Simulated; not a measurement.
IrPtN₂ (R-3m), relaxed with PBE (plane waves, PAW): a = 2.9852 Å, b = 2.9852 Å, c = 18.6457 Å, α = 90.00°, β = 90.00°, γ = 120.00°.

* **ΔH_f (eV/atom)**: 0.63
* **B₀ by P(V) fit (GPa)**: 207

Question: The same phase is relaxed and computed with PBEsol in the same code. What are the cell and these values now?

Answer: a = 2.927 Å, b = 2.927 Å, c = 18.634 Å, α = 90.00°, β = 90.00°, γ = 120.00°.

* **ΔH_f (eV/atom)**: 0.51
* **B₀ by P(V) fit (GPa)**: 221

Typed or built starts, not in the databases checked: IrPtN2, R-3m (Ir on 3b, Pt on 3a, N on 6c). Began spin-polarised and lost the moments: IrPtN2, R-3m (Ir on 3b, Pt on 3a, N on 6c) with PBE; IrPtN2, R-3m (Ir on 3b, Pt on 3a, N on 6c) with PBEsol. All cells were relaxed under the symmetry of their starts (and spin orders); stability against distortions was not tested throughout. Scalar-relativistic: spin–orbit coupling is off unless named, which matters more the heavier the elements.

Potentials: the later of the program's two PAW sets.

The program is a plane-wave DFT code.

Formation energies count from the lowest solids of the elements computed at the same level, not from gases.
